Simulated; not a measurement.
A run. Input:

Input:
```yaml
crystal:
  lattice:
    - [0.0, 2.8011187246, 2.8011187246]
    - [2.8011187246, 0.0, 2.8011187246]
    - [2.8011187246, 2.8011187246, 0.0]
  atoms:
    - { symbol: Ga, position: [0.0, 0.0, 0.0] }
    - { symbol: As, position: [0.25, 0.25, 0.25] }
kpoints:
  mp_grid: { grid: [9, 9, 9] }
basis: { xc_grid: 2 }
hamiltonian:
  xc: lda
  pseudopotentials: { paw: { folder: ./paw }, kind: paw }
scf:
  occupations: { method: gaussian, width: 0.01 }
relax:
  f_tol: 0.002
  max_steps: 60
  cell: { stress_tol: 0.008 }
output: { eigenvalues: true }
```

Output (shortened):

```
Pseudopotential: Ga, paw, valence charge 13
Pseudopotential: As, paw, valence charge 15
Functional definition: SPW92
Crystal: 2 atoms, lattice volume = 43.957 Å³
Basis set: ecut = 420 eV, 869 PW (Γ), exchange–correlation on 54×54×54 points (8 copies of the dense FFT grid, shifted against one another)
Bands: 18, of which v1, the nominal top of the filled ones, is band 14 counted from 1 (13 counted from 0)
Symmetry: 24 space group operations
Space group: F-43m (ITA 216), of the structure as read, at distance tolerance 3.5e-5 Å
k-points: 35 of 729 (time reversal used)
SCF iter   1: F=—  HF=-8481.458963 eV  |F-HF|=—  |Δ(HF+E_count)|=         —  Δρ=4.25e-2  dr2=5.00e-1  ethr=3.10e-3  ⟨swp⟩=5.9  Hψ=3049  notcnv=0
preconditioner: auto → none
SCF iter   2: F=—  HF=-8481.329254 eV  |F-HF|=—  |Δ(HF+E_count)|=   1.30e-1  Δρ=1.77e-2  dr2=7.93e-2  ethr=1.78e-3  ⟨swp⟩=2.0  Hψ=1050  notcnv=0
SCF iter   3: F=—  HF=-8481.309595 eV  |F-HF|=—  |Δ(HF+E_count)|=   1.97e-2  Δρ=5.35e-3  dr2=5.97e-3  ethr=2.83e-4  ⟨swp⟩=2.3  Hψ=1102  notcnv=0
SCF iter   4: F=—  HF=-8481.304692 eV  |F-HF|=—  |Δ(HF+E_count)|=   4.90e-3  Δρ=9.89e-4  dr2=1.68e-4  ethr=2.13e-5  ⟨swp⟩=2.9  Hψ=1153  notcnv=0
SCF iter   5: F=—  HF=-8481.304702 eV  |F-HF|=—  |Δ(HF+E_count)|=   9.47e-6  Δρ=2.12e-4  dr2=2.00e-5  ethr=6.01e-7  ⟨swp⟩=2.0  Hψ=1258  notcnv=0
SCF iter   6: F=—  HF=-8481.304695 eV  |F-HF|=—  |Δ(HF+E_count)|=   7.23e-6  Δρ=6.04e-5  dr2=9.33e-7  ethr=7.14e-8  ⟨swp⟩=2.0  Hψ=1230  notcnv=0
SCF iter   7: F=—  HF=-8481.304694 eV  |F-HF|=—  |Δ(HF+E_count)|=   2.29e-7  Δρ=1.44e-5  dr2=3.58e-8  ethr=3.57e-10  ⟨swp⟩=6.0  Hψ=3244  notcnv=0
SCF iter   8: F=-8481.304694 eV  HF=-8481.304694 eV  |F-HF|=4.16e-9  |Δ(HF+E_count)|=   1.81e-8  Δρ=3.23e-6  dr2=2.10e-9  ethr=1.28e-10  ⟨swp⟩=4.3  Hψ=2252  notcnv=0
SCF 1 converged in 8 iterations: F = -8481.304694 eV  dr2 = 2.10e-9
relax step   1: F+E_penalty+E_count = -8481.30469440 eV  Δ(F+E_penalty+E_count) = +0.000e0 eV  max|allowed force component| = 4.626e-18 eV/Å  Δτ_max = 0.0000 Å  P = +0.021 GPa  Ω = 43.957 Å³  (8 SCF iters, dr2 threshold 1.00e-7 eV, accepted)
Crystal: 2 atoms, lattice volume = 43.967 Å³
iter 1 solved again at ethr=2.51e-10 eV; its pass at ethr=3.10e-3 eV (dr2=7.03e-8 eV) is discarded
SCF iter   1: F=—  HF=-8481.304694 eV  |F-HF|=—  |Δ(HF+E_count)|=         —  Δρ=1.13e-5  dr2=6.59e-8  ethr=2.51e-10  ⟨swp⟩=2.2  Hψ=3597  notcnv=0
preconditioner: auto → none
SCF iter   2: F=—  HF=-8481.304694 eV  |F-HF|=—  |Δ(HF+E_count)|=   1.89e-8  Δρ=4.77e-6  dr2=9.93e-9  ethr=2.35e-10  ⟨swp⟩=1.6  Hψ=667  notcnv=0
SCF iter   3: F=-8481.304694 eV  HF=-8481.304694 eV  |F-HF|=9.08e-10  |Δ(HF+E_count)|=   2.09e-9  Δρ=9.52e-7  dr2=6.39e-10  ethr=3.96e-12  ⟨swp⟩=3.0  Hψ=2748  notcnv=0
SCF 2 converged in 3 iterations: F = -8481.304694 eV  dr2 = 6.39e-10
relax step   2: F+E_penalty+E_count = -8481.30469356 eV  Δ(F+E_penalty+E_count) = +8.372e-7 eV  max|allowed force component| = 4.861e-18 eV/Å  Δτ_max = 0.0000 Å  P = +0.004 GPa  Ω = 43.967 Å³  energy of the carried Pulay correction = -1.621e-6 eV  (3 SCF …
Crystal: 2 atoms, lattice volume = 43.967 Å³
iter 1 solved again at ethr=2.45e-7 eV; its pass at ethr=3.10e-3 eV (dr2=6.86e-5 eV) is discarded
SCF iter   1: F=—  HF=-8481.304697 eV  |F-HF|=—  |Δ(HF+E_count)|=         —  Δρ=1.11e-6  dr2=6.92e-10  ethr=2.45e-7  ⟨swp⟩=3.0  Hψ=4690  notcnv=0
preconditioner: auto → none
SCF iter   2: F=—  HF=-8481.304697 eV  |F-HF|=—  |Δ(HF+E_count)|=   2.63e-7  Δρ=6.63e-7  dr2=9.80e-11  ethr=2.47e-12  ⟨swp⟩=3.0  Hψ=1585  notcnv=0
SCF iter   3: F=—  HF=-8481.304697 eV  |F-HF|=—  |Δ(HF+E_count)|=  8.19e-11  Δρ=4.03e-7  dr2=3.54e-11  ethr=3.50e-13 (applied; sched 1.00e-12)  ⟨swp⟩=2.0  Hψ=805  notcnv=0
SCF iter   4: F=—  HF=-8481.304697 eV  |F-HF|=—  |Δ(HF+E_count)|=  1.46e-11  Δρ=4.74e-8  dr2=1.56e-12  ethr=1.27e-13 (applied; sched 1.00e-12)  ⟨swp⟩=2.9  Hψ=940  notcnv=0
SCF iter   5: F=—  HF=-8481.304697 eV  |F-HF|=—  |Δ(HF+E_count)|=    0.00e0  Δρ=1.74e-8  dr2=5.56e-14  ethr=1.00e-12  ⟨swp⟩=5.1  Hψ=2700  notcnv=0
SCF iter   6: F=-8481.304697 eV  HF=-8481.304697 eV  |F-HF|=1.82e-12  |Δ(HF+E_count)|=  1.82e-12  Δρ=6.07e-9  dr2=6.20e-15  ethr=1.00e-12  ⟨swp⟩=4.5  Hψ=2133  notcnv=0
SCF 3 converged in 6 iterations: F = -8481.304697 eV  dr2 = 6.20e-15
relax step   3: F+E_penalty+E_count = -8481.30469749 eV  Δ(F+E_penalty+E_count) = -3.924e-6 eV  max|allowed force component| = 5.421e-18 eV/Å  Δτ_max = 0.0000 Å  P = +0.004 GPa  Ω = 43.967 Å³  stress off target by 4.07e-3 GPa  SCF on the basis re-selected at …
basis re-selected at this cell: Δ(F+E_penalty+E_count) = -3.924e-6 eV, ΔP =  0.000 GPa vs the last step
the relaxation is at rest under the 24 symmetry operations that the run kept from its start: a minimum is not shown …
SCF converged after 6 iterations
Stability not checked: this state was not tested for a lower state beside it, because too few of the mixer's solves of this state at the end of the SCF gave a …
Free energy (F): -8481.304697 eV
Harris-Foulkes:  -8481.304697 eV  (|F-HF|=1.82e-12)
Internal energy: -8481.304697 eV  (E = F + TS)
E sigma→0 (E₀):  -8481.304697 eV
Fermi energy:    8.224233 eV
--- Per-component energies (eV) ---
  E_band       = -322.407571
  E_kinetic    = 211.353884
  E_local      = -3627.599739  (includes V_loc(G=0)·N_el)
  E_nonlocal   = -481.069485
  E_hartree    = 2116.967870
  E_xc         = -133.894748
  E_vxc        = -131.197889  (∫ρ·V_xc dr)
  E_paw        = -3847.552987  (= ΣΔE_a)
  E_vpaw       = -527.829867  (= ΣTr[D̂ρ^β])
  E_aug_tail   = -0.000221  (compensation charges beyond the density's cutoff)
  E_ewald      = -2723.312982
  E_core_change = 3.803710  (= ΣΔE_core)
  E_smearing   =  0.000000  (= −TS)
  E_closure    = 0.000000  (closes the sum)
  Σ components = -8481.304697   (vs F -8481.304697, Δ=0.00e0)
  [band-id]    e_kinetic+e_local+e_nonlocal+2·e_hartree+e_vxc+e_vpaw+e_augmentation_tail = -322.407577   (vs E_band -322.407571, Δ=-5.46e-6)
--- Forces (eV/Å), atoms counted from 1 ---
  atom   1  Ga     0.00000000     0.00000000     0.00000000
  atom   2  As     0.00000000     0.00000000     0.00000000
  max |Σ_I F_I| component: 8.02e-18 eV/Å
--- Stress (GPa, compression-positive) ---
        0.004074       0.000000       0.000000
        0.000000       0.004074       0.000000
        0.000000       0.000000       0.004074
  P = ⅓ Tr σ = 0.0041 GPa (0.041 kbar)
--- Band table (eV; the first three rows and the last of 35) ---
  k-point 0: bands = ["-27.3574", "-27.3574", "-27.3574", "-27.3468", "-27.3468", "-6.9695", "-6.9695", "-6.9695", "-6.8849", "-6.8849", "-5.0015", "7.9780", "7.9780", "7.9780", "8.4702", "11.6739", "11.6739", "11.6739"]
  k-point 1: bands = ["-27.3574", "-27.3573", "-27.3573", "-27.3468", "-27.3468", "-6.9818", "-6.9664", "-6.9664", "-6.8851", "-6.8851", "-4.8512", "6.2149", "7.7764", "7.7764", "9.5009", "11.9684", "11.9684", "12.0139"]
  k-point 2: bands = ["-27.3573", "-27.3570", "-27.3570", "-27.3467", "-27.3467", "-7.0102", "-6.9592", "-6.9592", "-6.8850", "-6.8850", "-4.4245", "4.1983", "7.3708", "7.3708", "9.4557", "12.4771", "12.4771", "13.4754"]
  k-point 34: bands = ["-27.3572", "-27.3566", "-27.3555", "-27.3470", "-27.3461", "-7.0767", "-6.9358", "-6.9229", "-6.8968", "-6.8808", "-2.4128", "1.2470", "4.1712", "4.8184", "12.1871", "12.4456", "13.2156", "14.9786"]
--- Relaxed structure (2 steps of the walk, 2 accepted, 1 SCFs on fresh bases) ---
  F+E_penalty+E_count = -8481.30469749 eV   max|allowed force component| = 5.421e-18 eV/Å   (the final SCF, on the basis selected at the relaxed cell)
  cell:  # Å, volume = 43.9666 Å³
    - [0.0, 2.8013301049780197, 2.8013301049780197]
    - [2.8013301049780197, 0.0, 2.8013301049780197]
    - [2.8013301049780197, 2.8013301049780197, 0.0]
  atoms:
    - { symbol: Ga, position: [0.0, 0.0, 0.0] }
    - { symbol: As, position: [0.25, 0.25, 0.25] }
```

Cost: very roughly 14 core-seconds on shared cores.

Symmetry was held in the LDA relaxation. Spin–orbit coupling is left out wherever it is not named.

Potentials: the earlier of the program's two PAW sets. The files were generated under PBE; for other functionals the program regenerates the frozen cores, and for LDA and PBEsol the local potential too.

The program is a plane-wave DFT code.
